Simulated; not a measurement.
**Layers for a solidly mounted resonator**

An acoustic mirror alternates quarter-wave layers of high and low impedance; the larger the ratio, the fewer layers.

The reference row is α-quartz SiO2. Each row is paired with the reference. Frequency 3.5 GHz, 4 pairs, polycrystalline averages.

Data:

Methods, by column: density: r²SCAN, relaxed cell; longitudinal speed: r²SCAN, elastic tensor, Hill average.

The figures follow from the printed values by these rules: Z = ρ v_l; layer = v_l/4f; ratio = larger Z over smaller Z; isolation ≈ 20 × 4 × log₁₀(ratio), up to a constant set by the substrate.

| crystal | density (g/cm³) | v_l (km/s) | impedance (MRayl) | quarter wave (nm) | impedance ratio | isolation (dB) |
|---|---|---|---|---|---|---|
| AgBr (rock salt) | 6.44 | 3.02 | 19.45 | 216 | 1.214 | 7 |
| fcc Ag | 10.36 | 3.67 | 38.02 | 262 | 2.373 | 30 |
| AgI (wurtzite) | 5.48 | 2.54 | 13.92 | 181 | 1.151 | 5 |
| AgCl (rock salt) | 5.58 | 3.32 | 18.53 | 237 | 1.157 | 5 |
| SrCl2 (fluorite) | 3.08 | 4.33 | 13.34 | 309 | 1.201 | 6 |
| α-quartz SiO2, reference | 2.64 | 6.07 | 16.02 | 434 | 1.000 | 0 |
| AlAs (zinc blende) | 3.70 | 6.06 | 22.42 | 433 | 1.400 | 12 |
| WSi2 (I4/mmm) | 9.90 | 7.17 | 70.98 | 512 | 4.431 | 52 |

Runs started from generated or typed cells of the structure named: fcc Ag; AlAs; WSi2. Spin–orbit coupling is left out unless named.

Worked example:

For AgI, step by step:

Z = 5.48 × 2.54 = 13.92 MRayl; quarter wave: 2.54 km/s/(4 × 3.5 GHz) = 181 nm; impedance ratio: larger of 13.92/16.02 and its inverse = 1.151; isolation: 20 × 4 × log₁₀(1.151) = 5 dB.

Result:

Ranking by impedance ratio, highest first: WSi2 (4.431 ± 0.14), fcc Ag (2.373 ± 0.075), AlAs (1.400 ± 0.044), AgBr (1.214 ± 0.038) ≈ SrCl2 (1.201 ± 0.038) ≈ AgCl (1.157 ± 0.037) ≈ AgI (1.151 ± 0.036). The ± follows from allowances picked for this note (density 1 %, longitudinal speed 3 %), carried to first order and added in quadrature, each row's own inputs moving alone; ≈ joins neighbours closer than their two ± added in quadrature.

Caveats:

Sputtered films are textured or amorphous and softer than these crystals; shear waves need a mirror of their own. Where several phases of a formula are at hand, those over 0.1 eV/atom above the lowest were not drawn (by r²SCAN where it compared them, else by the largest value; a layered or molecular lowest phase counts only with a dispersion term); other phases could lie lower still. Rows are a sample by related chemistry or structure, familiar materials first, kept where one row at least reaches a ratio of 2.5. Limits of the draw: impedance over 8 MRayl; for moduli and speeds, an anisotropy index under 2.5, no layered crystals; no unfamiliar magnets, and cubic perovskites only if shown or known to be stable. As a rule kept out of such tables: 4f compounds, open-shell compounds run without a Hubbard term, cells found unstable in the tests at hand, cells close to a higher symmetry, and runs set to a pressure or over 12 % in volume from the crystal's fullest run.
